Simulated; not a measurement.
A comparison from first-principles data. At a bond pad, solder joint or contact a metal film reacts with Al. The energy released drives the reaction, and the change of volume leaves voids or stress.

The reference row is NiAl. A metal film 50 nm thick converts fully to the phase named, taking solid Al as needed.

Methods, by column: volume per atom: PBEsol, relaxed cell; metal volume, Al volume: PBEsol, the element in its room-temperature structure; ΔH_f: PBEsol, 0 K, against the elements in the same set-up, no fitted corrections.

Runs started from generated or typed cells of the structure named: CoAl; Ni3Al; TiAl. Not checked to be the ambient phase: ZrAl3 (I4/mmm, tI16). Magnetic states: Ni3Al ferromagnetic, as set for this run; FeAl ferromagnetic, the lowest of the collinear orders tried. Magnetic at some levels of our runs and not at others: CoAl. Run without spin polarisation: CoAl, NiAl. Spin–orbit coupling is left out unless named. No other phase of the formula is at hand at the same level beside ZrAl3 (I4/mmm, tI16). ΔH_f counts from the lowest computed solid of each element: Al (Fm-3m), Au (Fm-3m), Co (P6_3/mmc, ferromagnetic), Fe (Im-3m, ferromagnetic), Ni (Fm-3m, ferromagnetic), Pt (Fm-3m), Ti (P6/mmm), Zr (P6/mmm). For Ti and Zr this is the omega phase, which PBEsol puts below the hcp phase of room temperature; their metal volumes are those of hcp.

| crystal | Al atoms per metal atom | V (Å³/atom) | V of the metal (Å³/atom) | V of Al (Å³/atom) | ΔH_f (eV/atom) |
|---|---|---|---|---|---|
| CoAl (CsCl type) | 1.000 | 11.25 | 10.37 | 16.17 | −0.616 |
| PtAl2 (Fm-3m) | 2.000 | 17.08 | 15.04 | 16.17 | −0.865 |
| NiAl (CsCl type), reference | 1.000 | 11.73 | 10.38 | 16.17 | −0.669 |
| Ni3Al (Cu3Au type) | 0.333 | 10.89 | 10.38 | 16.17 | −0.443 |
| FeAl (CsCl type) | 1.000 | 11.51 | 10.81 | 16.17 | −0.346 |
| ZrAl3 (I4/mmm, tI16) | 3.000 | 17.05 | 22.46 | 16.17 | −0.497 |
| TiAl (P4/mmm) | 1.000 | 15.77 | 16.72 | 16.17 | −0.403 |
| AuAl2 (Fm-3m) | 2.000 | 18.03 | 17.00 | 16.17 | −0.450 |

Working rules: product = film × (1 + y) × V/V(metal); Al consumed = film × y × V(Al)/V(metal); volume change = (1 + y)V/(V(metal) + yV(Al)) − 1; energy per metal atom = ΔH_f × (1 + y).

Task: Work out product thickness, Al consumed, volume change and energy per metal atom for ZrAl3 (I4/mmm, tI16).

Result: 
- product thickness: 50 × (1 + 3.000) × 17.05/22.46 = 152 nm
- Al consumed: 50 × 3.000 × 16.17/22.46 = 108 nm
- volume change: 100 × ((1 + 3.000) × 17.05/(22.46 + 3.000 × 16.17) − 1) = −3.9 %
- energy per metal atom: −0.497 × (1 + 3.000) = −1.99 eV

Task: Put the candidates in order of volume change, least shrinkage first.

Result: The same steps for every row:

| crystal | product thickness (nm) | Al consumed (nm) | volume change (%) | energy per metal atom (eV) |
|---|---|---|---|---|
| CoAl (CsCl type) | 108 | 78.0 | −15.2 | −1.23 |
| PtAl2 (Fm-3m) | 170 | 108 | 8.1 | −2.60 |
| NiAl (CsCl type), reference | 113 | 77.9 | −11.6 | −1.34 |
| Ni3Al (Cu3Au type) | 69.9 | 25.9 | −7.9 | −0.59 |
| FeAl (CsCl type) | 106 | 74.8 | −14.7 | −0.69 |
| ZrAl3 (I4/mmm, tI16) | 152 | 108 | −3.9 | −1.99 |
| TiAl (P4/mmm) | 94.3 | 48.4 | −4.1 | −0.81 |
| AuAl2 (Fm-3m) | 159 | 95.1 | 9.6 | −1.35 |

Ranking by volume change, least shrinkage first: AuAl2 (9.6 ± 1.2) ≈ PtAl2 (8.1 ± 1.2), ZrAl3 (I4/mmm, tI16) (−3.9 ± 1.1) ≈ TiAl (−4.1 ± 1.1), Ni3Al (−7.9 ± 1.1), NiAl (−11.6 ± 1.0), FeAl (−14.7 ± 0.97) ≈ CoAl (−15.2 ± 0.96). The ± follows from allowances picked for this note (volume per atom 1 %, metal volume 1 %, 0.3 % on the figure itself), carried to first order and added in quadrature; ≈ joins neighbours closer than their two ± added in quadrature.

Task: How does volume change vary with ΔH_f across these crystals?

Result: The usual expectation is that volume change rises with ΔH_f (strong heteroatomic bonds are short, so the most exothermic compounds tend to shrink most). These rows show no such trend (rank correlation −0.17 over 8 rows); without PtAl2 it is 0.11.

With Al in excess the reaction goes on to the richest stable phase, which need not be among the rows; which phase grows first, and how fast, is kinetic. Phases over 50 meV/atom above the lowest one at hand were not drawn (by r²SCAN where it compared them, else by the largest value; a layered or molecular lowest phase counts only with a dispersion term); other phases could lie lower still. Values belong to the structures named, which need not be the stable ones; other polymorphs differ. The rows are a sample and no shortlist: familiar crystals first, some related and some not, whatever their agreement with measurement; tables with many equal figures were not kept. Limits of the draw: ΔH_f under −0.02 eV/atom; for ΔH_f, runs without a dispersion term and no Mn. As a rule kept out of such tables: 4f compounds, open-shell compounds run without a Hubbard term, cells found unstable in the tests at hand, cells close to a higher symmetry, and runs set to a pressure or over 12 % in volume from the crystal's fullest run.
